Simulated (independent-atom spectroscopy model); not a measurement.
# Microprobe k-ratios of ScBe₅

Material: ScBe₅, density 2.375 g/cm³ (from a DFT-relaxed cell). k-ratios are calculated against notional pure-element standards by Monte Carlo with 8000 tracks; absorption is included, secondary fluorescence is not, and H to Be give no line.

Input settings:

```yaml
task: "epma"
elements: ["Sc", "Be"]
counts: [1, 5]
density: 2.375   # g/cm^3
beam_energy: 15.0   # keV
take_off_angle: 52.5   # deg
```

Beam 15 keV at normal incidence, take-off angle 52.5°.

| line | mass share (%) | k-ratio | k / mass fraction | escaping fraction | mean depth (nm) |
| --- | --- | --- | --- | --- | --- |
| Sc Kα | 50.0 | 0.456 | 0.91 | 0.99 | 700 |

Run: 0.45 s of CPU time on 1 thread of Intel(R) Xeon(R) Processor @ 2.60GHz (shared host), peak memory 0.87 GiB. The time includes the standards where they had not yet been cached.
